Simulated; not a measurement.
**How far is this Cd2Se from the hull?**

Level of theory: DFT PBE, scalar-relativistic, plane waves, PAW. Settings: cutoff 420 eV, Γ-centred meshes spaced at most about 0.3 Å⁻¹, and about 0.25 Å⁻¹ or finer for metals (2π included), Gaussian smearing. No spin polarisation.

The zero of energy is the elements' standard structures at the same level; no fitted shifts are applied.

Temperature and zero-point effects are left out. The reference form of Se is held partly by dispersion forces, which this level lacks.

The competitors are the elements and 2 reference phases of this chemical system (from databases or known types: CdSe, CdSe2), relaxed at the same level; other known phases may be missing.

The candidate was reached from: random cell.

```xyz
3
Lattice="2.9847 0.0000 0.0000 -1.4924 2.5849 0.0000 0.0000 0.0000 9.3495" Properties=species:S:1:pos:R:3 pbc="T T T"
Cd    0.0000    0.0000    1.7183
Cd    0.0000    0.0000    7.6312
Se    0.0000    0.0000    4.6747
```

The lowest competing mixture at this composition:

```csv
phase,space group,source,share of atoms,ΔE_f (eV/atom)
Cd,-,element,0.3333,-0.0060
CdSe,F-43m (No. 216),Materials Project,0.6667,-0.633
```

The lowest database cell of Cd (-0.0060) lies slightly below the reference, hence the non-zero entry.

**Question.** What are the hull's energy here, the candidate's formation energy and its margin?

**Answer.** The hull lies at -0.424 eV/atom, the weighted sum of the last column. The candidate has 0.068 eV/atom, which is 0.49 eV/atom above it. The candidate matches no cell in the subsets of the Crystallography Open Database and the Materials Project at hand. The margin is far too high for a likely synthesis.
